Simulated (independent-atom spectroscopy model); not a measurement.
X-ray reflectivity of Pt / Pd / In₂O₃ / LiF / Si

Calculated: specular X-ray reflectivity by Parratt recursion with Névot-Croce roughness and Henke factors; no beam divergence or background; θ is the grazing angle of incidence, not 2θ. Photon energy 10000 eV; layers from the top.

```
layer  density (g/cm³)  thickness (nm)  roughness of its top (nm)
   Pt            19.78            13.6                       0.84
   Pd            10.73            6.26                       0.82
In₂O₃             6.59            45.6                        0.3
  LiF             2.36              56                       0.57
   Si             2.33       substrate                        0.6
```

(θ (°), log₁₀ R): (0.060, -0.01), (0.070, -0.01), (0.080, -0.01), (0.090, -0.01), (0.100, -0.02), (0.110, -0.02), (0.120, -0.02), (0.130, -0.02), (0.140, -0.02), (0.150, -0.02), (0.160, -0.03), (0.170, -0.03), (0.180, -0.03), (0.190, -0.03), (0.200, -0.03), (0.210, -0.04), (0.220, -0.04), (0.230, -0.04), (0.240, -0.04), (0.250, -0.05), (0.260, -0.05), (0.270, -0.05), (0.280, -0.06), (0.290, -0.06), (0.300, -0.06), (0.310, -0.07), (0.320, -0.07), (0.330, -0.08), (0.340, -0.08), (0.350, -0.09), (0.360, -0.09), (0.370, -0.10), (0.380, -0.11), (0.390, -0.13), (0.400, -0.14), (0.410, -0.16), (0.420, -0.19), (0.430, -0.23), (0.440, -0.28), (0.450, -0.34), (0.460, -0.44), (0.470, -0.56), (0.480, -0.68), (0.490, -0.81), (0.500, -1.01), (0.510, -1.25), (0.520, -1.34), (0.530, -1.42), (0.540, -1.55), (0.550, -1.51), (0.560, -1.34), (0.570, -1.27), (0.580, -1.31), (0.590, -1.35), (0.600, -1.33), (0.610, -1.32), (0.620, -1.39), (0.630, -1.58), (0.640, -1.79), (0.650, -1.91)

The reflectivity stays below one half from 0.45° on. Away from its ends the grid shows 2 minima deeper than 0.02 in log₁₀ R, and log₁₀ R is -1.9 at 0.65°. Above the critical angle this step would barely resolve the fastest fringes.
